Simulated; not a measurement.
Input:

FePt:
```
CELL_PARAMETERS angstrom
      2.73016     0.00000     0.00000
      0.00000     2.73016     0.00000
      0.00000     0.00000     3.72988
ATOMIC_POSITIONS crystal
  Fe 0.50000 0.50000 0.50000
  Pt 0.00000 0.00000 0.00000
```
The run is spin-polarised.

This is the r²SCAN-relaxed structure.

Problem. All from r²SCAN (plane waves, PAW), unless another level is named. Give the magnetic order.

Solution. ferromagnetic.

Problem. And the Bader charges?

Solution. Fe +0.77, Pt -0.77 e.

Space group P4/mmm (L1₀ or tetragonal B2). Symmetry was held in the r²SCAN relaxation. The final state is ferromagnetic, chosen from 5 collinear starts compared on coarse meshes (ties went to the first, and starts can fall back to one state), not a proven ground state. Textbook magnetic order: ferromagnetic. Other orbital occupations within this spin state were not tried. For itinerant 3d metals, meta-GGAs of the SCAN family and hybrids are commonly reported to give too large moments. Scalar-relativistic: spin–orbit coupling is off unless named, which matters more the heavier the elements.

Potentials: the later of the program's two PAW sets.
